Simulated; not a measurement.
input.yaml:

```yaml
crystal:
  lattice:
    - [4.4111338875, 0.0, 0.0]
    - [-2.2055669437, 3.820154006, 0.0]
    - [0.0, 0.0, 8.1253288145]
  atoms:
    - { symbol: Ba, position: [0.6666666667, 0.3333333333, 0.0] }
    - { symbol: F, position: [0.0, 0.0, 0.0] }
    - { symbol: F, position: [0.0, 0.0, 0.5] }
    - { symbol: F, position: [0.6666666667, 0.3333333333, 0.353074] }
    - { symbol: F, position: [0.3333333333, 0.6666666667, 0.220423] }
    - { symbol: F, position: [0.3333333333, 0.6666666667, 0.779577] }
    - { symbol: F, position: [0.6666666667, 0.3333333333, 0.646926] }
    - { symbol: Th, position: [0.3333333333, 0.6666666667, 0.5] }
basis:
  ecutwfc: 420
  ecutrho_ratio: 4
kpoints:
  mp_grid: { grid: [6, 6, 4] }
hamiltonian:
  xc: pbesol
scf:
  occupations: { method: gaussian, width: 0.05 }
output:
  forces: true
  stress: true
  eigenvalues: true
```

Launched as:
```sh
dft run input.yaml --threads 8 --pin off --max-ram 12288MiB --backend cpu --events-out ev --progress --plain --runs-dir out
```

The chain of runs began from a structure of the Materials Project database, expanded in volume; all values here are this work's own. Such entries can be computed or ordered models and not known phases.

Question: What will the run give?

Answer: Pressure -11.2 GPa, gap on the mesh 4.59 eV, largest force component 1.109 eV/Å (PBEsol, scalar-relativistic).

What the program printed, in part:

```
Pseudopotentials: kind: paw
Pseudopotential: Ba, paw, valence charge 10, recommended cutoff 420 eV (normal), Ba.paw
Pseudopotential: F, paw, valence charge 7, recommended cutoff 420 eV (normal), F.paw
Pseudopotential: Th, paw, valence charge 12, recommended cutoff 420 eV (normal), Th.paw
Crystal: 8 atoms, lattice volume = 136.922 Å³
Basis set: ecut = 420 eV, 2685 PW (Γ), exchange–correlation on 60×60×120 points (8 copies of the dense FFT grid, shifted against one another)
Bands: 40, of which v1, the nominal top of the filled ones, is band 32 counted from 1 (31 counted from 0)
Symmetry: 12 space group operations
Space group: P-6m2 (ITA 187), of the structure as read, at distance tolerance 5.2e-5 Å
k-points: 21 of 144 (time reversal used)
Initial density: superposition of atomic densities (neutral atoms: chi_scale 0, normalization atom), corrected by the library's trained network
Initial wavefunctions: pseudopotential atomic-orbital guess
Functional: x = pbesol(κ = 0.804, μ = 0.12346), c = pbesol(β = 0.046)
```

SCF trace (energy estimate counted from the last row):
| iteration | ΔE (eV) | density residual (eV) |
| --- | --- | --- |
| 1 | -0.062 | 2.64e-1 |
| 2 | -3.4e-03 | 1.90e-2 |
| 3 | 1.9e-04 | 2.50e-3 |
| 4 | -7.3e-05 | 5.06e-4 |
| 5 | -7.0e-06 | 5.19e-5 |
| 6 | 2.0e-06 | 5.81e-6 |
| 7 | 1.0e-06 | 1.84e-6 |
| 8 | 0.000 | 5.79e-7 |
| 9 | 0.000 | 4.59e-8 |

```
SCF 1 converged in 9 iterations: F = -23735.762022 eV  dr2 = 4.59e-8
SCF converged after 9 iterations
Free energy (F): -23735.762022 eV
E sigma→0 (E₀):  -23735.762022 eV
Fermi energy:    6.402660 eV
--- Forces (eV/Å), atoms counted from 1 ---
  atom   1  Ba     0.00000000     0.00000000     0.00000000
  atom   2  F      0.00000000     0.00000000     0.00000000
  atom   3  F      0.00000000     0.00000000     0.00000000
  atom   4  F      0.00000000     0.00000000     0.32000207
  atom   5  F      0.00000000     0.00000000     1.10863588
  atom   6  F      0.00000000     0.00000000    -1.10863588
  atom   7  F      0.00000000     0.00000000    -0.32000207
  atom   8  Th     0.00000000     0.00000000     0.00000000
--- Stress (GPa, compression-positive) ---
      -10.720688       0.000000       0.000000
        0.000000     -10.720688       0.000000
        0.000000       0.000000     -12.288382
  P = ⅓ Tr σ = -11.2433 GPa (-112.433 kbar)
```

It ran for 1.9 s on 8 threads of Arm Neoverse V2 (shared host), peak memory 0.56 GiB.

Absolute energies hang on the potentials; compare differences alone.

Kohn–Sham gaps of semilocal functionals lie under measured ones, often by a third or more. No spin–orbit coupling, a notable omission for heavy elements.
